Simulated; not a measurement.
KHgAs in space group P6_3/mmc (No. 194; As on 2c, Hg on 2d, K on 2a) at seven volumes, PBE (plane waves, PAW), shape and atoms relaxed at each. One row is withheld.

| V (Å³/atom) | P (GPa) |
|---|---|
| 28.609 | 2.34 |
| 29.553 | 1.45 |
| 30.496 | 0.67 |
| 31.439 | 0.00 |
| 32.382 | -0.58 |
| 33.325 | ? |
| 34.268 | -1.51 |

Fit the shown pressures and predict the withheld one.

P = (3/2)B₀(x^(7/2) − x^(5/2))[1 + (3/4)(B′ − 4)(x − 1)] with x = (V₀/V)^(2/3). Least squares on the six rows gives V₀ = 31.441 Å³/atom, B₀ = 20.7 GPa, B′ = 3.84. At V = 33.325, x = 0.9619 and P = -1.08 GPa. The run itself gave -1.08 GPa.

The workflow started from an entry of the Crystallography Open Database (COD). Its standing as an ambient phase is unchecked. Symmetry was held in the PBE relaxation; its stability against distortions is not shown here. Spin–orbit coupling is left out wherever it is not named.

Potentials: the later of the program's two PAW sets.
